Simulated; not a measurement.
Phonons of a relaxed structure of Ti$_{3}$AlC by density-functional perturbation theory (low response-accuracy setting, no LO–TO term) at Γ and zone-boundary points with q components 0 or ½ of the primitive reciprocal vectors. Calculation: PBEsol (plane waves to 420 eV, PAW, scalar-relativistic). Γ-centred k-mesh 12×12×12, Fermi–Dirac smearing 0.05 eV. The values are rounded to 5 cm⁻¹; in metals and narrow-gap cells they move by 10 % and more with mesh and smearing.

```yaml
crystal:
  lattice:
    - [4.14068, 0.00000, 0.00000]
    - [0.00000, 4.14068, 0.00000]
    - [0.00000, 0.00000, 4.14068]
  atoms:
    - { symbol: Ti, position: [0.00000, 0.00000, 0.50000] }
    - { symbol: Ti, position: [0.50000, 0.00000, 0.00000] }
    - { symbol: Ti, position: [0.00000, 0.50000, 0.00000] }
    - { symbol: C, position: [0.00000, 0.00000, 0.00000] }
    - { symbol: Al, position: [0.50000, 0.50000, 0.50000] }
```

Space group Pm-3m (No. 221), anti-perovskite type.

| q | wavenumbers (cm⁻¹; i marks imaginary) |
|---|---|
| Γ | 0 (×3), 225 (×3), 260 (×3), 265 (×3), 710 (×3) |
| X (½, 0, 0) | 165 (×3), 190 (×2), 215, 235 (×2), 265 (×3), 365, 655, 695 (×2) |
| M (½, ½, 0) | 20i, 135 (×2), 190, 195 (×2), 255 (×2), 280 (×2), 345, 385, 640 (×2), 685 |
| R (½, ½, ½) | 120 (×3), 180 (×3), 315 (×3), 355 (×2), 415, 645 (×3) |

Weak imaginary modes at M (½, ½, 0) (20i cm⁻¹); so soft a mode may come from the coarse k-mesh, and no lower structure confirms it here.

Following the mode at M (½, ½, 0): The pattern moves Ti by 1.00, C by 0.00, Al by 0.00 (largest amplitude of each element, relative to the largest of all) and lowers the symmetry to P4/mbm (No. 127) in a cell of 10 atoms. On relaxation it ends in P4/mbm (No. 127), which differs from the parent in cell or symmetry but not in energy within the accuracy of the k-meshes; volume 0.0 %.

Ti3AlC is taken in the tetragonal space group P4/mbm (No. 127), Pearson symbol tP10. Conventional cell: a = b = 5.8538 Å, c = 4.1427 Å, α = β = γ = 90.00°. Ti1 on 2b sees 2 C at 2.071 Å and 4 Al at 2.927 Å and 8 Ti at 2.929 Å. Ti2 on 4g is surrounded by 2 C at 2.070 Å and 4 Al at 2.886–2.970 Å and 8 Ti at 2.928 Å. C on 2a has 6 Ti at 2.070 Å (octahedral). Al on 2c sees 12 Ti at 2.886–2.970 Å (cuboctahedral). (Neighbours: up to the widest gap in distance over summed covalent radii, below 1.35, at either atom; cation-cation and far metal-metal contacts left out.)

No spin polarisation in the result.

The first start was generated by placing the elements on the sites of a structure type. Materials Project lists a structure of Ti3AlC in the same space group, Pm-3m (No. 221); the sites were not compared with it, nor with measured phases.
